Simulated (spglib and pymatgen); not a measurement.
Y2C: a form to analyse

Input:

```xyz
3
Lattice="1.8101 1.0451 6.1169 -1.8101 1.0451 6.1169 0.0000 -2.0902 6.1169" Properties=species:S:1:pos:R:3 pbc="T T T"
Y      0.0000     0.0000    13.5749
Y      0.0000     0.0000     4.7758
C      1.8101     1.0451     6.1169
```

**Question.** Find the space group, the conventional cell and the occupied Wyckoff positions.

**Answer.** Trigonal, point group -3m, Pearson symbol hR3; the primitive cell holds 3 atoms. Sites, in one of the equivalent choices of origin:

Space group R-3m, hexagonal axes (No. 166); a = b = 3.6203 Å, c = 18.3508 Å, α = β = 90.00°, γ = 120.00°

| atom | site | symmetry | x | y | z |
|---|---|---|---|---|---|
| Y | 6c | 3m | 0.0000 | 0.0000 | 0.2603 |
| C | 3a | -3m | 0.0000 | 0.0000 | 0.0000 |

Structure: Materials Project mp-1334, relaxed with DFT. By spglib and pymatgen, symprec 0.01 Å.
